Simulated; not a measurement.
**Birefringent crystals for wave plates and polarisers**

A wave plate or polarising prism needs a large difference between the ordinary and extraordinary index, and a gap wide enough to pass the light.

AlN serves as the reference. Wavelength 1550 nm, with the indices taken from ε∞; only gaps 0.6 eV or more above the photon energy were drawn.

Data:

Levels of theory: ε∞ across c, ε∞ along c: PBEsol, linear response; gap: HSE06, on its own or a semilocal cell. Cells of the HSE06 gaps: the PBEsol cell for WO3 (P4/nmm, tP8), SrClF (P4/nmm, tP6); its own cell for AlN, Ca4Sb2O (I4/mmm, tI14).

Model: n_o = √(ε∞ across c); n_e = √(ε∞ along c); Δn = n_e − n_o; zero-order plate = λ/(4|Δn|).

```tsv
crystal	ε∞ across c	ε∞ along c	E_g (eV)	n_o	n_e	Δn	quarter-wave plate (μm)
WO3 (P4/nmm, tP8)	7.812	4.837	1.73	2.7950	2.1993	−0.5957	0.65
AlN (wurtzite), reference	4.495	4.728	5.62	2.1201	2.1744	0.0543	7.1
SrClF (P4/nmm, tP6)	3.015	2.950	7.31	1.7364	1.7176	−0.0188	21
Ca4Sb2O (I4/mmm, tI14)	9.632	8.514	1.57	3.1035	2.9179	−0.1856	2.1
```

Runs started from generated or typed cells of the structure named: AlN. Not checked to be the ambient phase: SrClF (P4/nmm, tP6); Ca4Sb2O (I4/mmm, tI14). No claim is made that these are known or stable phases: WO3 (P4/nmm, tP8). Spin–orbit coupling is left out unless named; in separate runs it moves the gap by WO3 (P4/nmm, tP8) −0.05 eV (PBEsol), Ca4Sb2O (I4/mmm, tI14) −0.18 eV (PBEsol); it moves the gap of SrClF (P4/nmm, tP6) by under 0.05 eV.

Worked example:

For SrClF (P4/nmm, tP6), step by step:

n_o = √3.015 = 1.7364; n_e = √2.950 = 1.7176; Δn = 1.7176 − 1.7364 = −0.0188; plate thickness: 1550 nm/(4 × |−0.0188|) = 21 μm.

For AlN, step by step:

- n_o = √4.495 = 2.1201
- n_e = √4.728 = 2.1744
- Δn = 2.1744 − 2.1201 = 0.0543
- plate thickness: 1550 nm/(4 × |0.0543|) = 7.1 μm

Result:

In order of plate thickness, thinnest first: WO3 (P4/nmm, tP8) (0.65 ± 0.053), Ca4Sb2O (I4/mmm, tI14) (2.1 ± 0.21), AlN (7.1 ± 1.1), SrClF (P4/nmm, tP6) (21 ± 6.9). The ± follows from allowances picked for this note (ε∞ across c 0.5 %, ε∞ along c 0.5 %, 8 % for the model), carried to first order and added in quadrature; ≈ joins neighbours closer than their two ± added in quadrature. On this figure 2 of 3 candidates do clearly better than the reference.

Positive uniaxial (n_e over n_o): AlN. Negative: WO3 (P4/nmm, tP8), SrClF (P4/nmm, tP6), Ca4Sb2O (I4/mmm, tI14).

Caveats:

ε∞ is the long-wavelength electronic value; dispersion raises indices towards the gap. A plate needs the c axis in its plane, while layered crystals cleave across c. Where several phases of a formula are at hand, those over 0.1 eV/atom above the lowest were not drawn (by r²SCAN where it compared them, else by the largest value; a layered or molecular lowest phase counts only with a dispersion term); other phases could lie lower still. Crystals of Pb, Bi, Tl or Hg, those whose gap spin–orbit coupling moves by over 0.3 eV, and those of Te, I or Sb with no such test at hand were not drawn. The rows are a sample and no shortlist: familiar crystals first, some related and some not, whatever their agreement with measurement; tables with many equal figures were not kept. Limits of the draw: |Δn| over 0.006; no unfamiliar magnets, and cubic perovskites only if shown or known to be stable. As a rule kept out of such tables: 4f compounds, open-shell compounds run without a Hubbard term, cells found unstable in the tests at hand, cells close to a higher symmetry, and runs set to a pressure or over 12 % in volume from the crystal's fullest run.
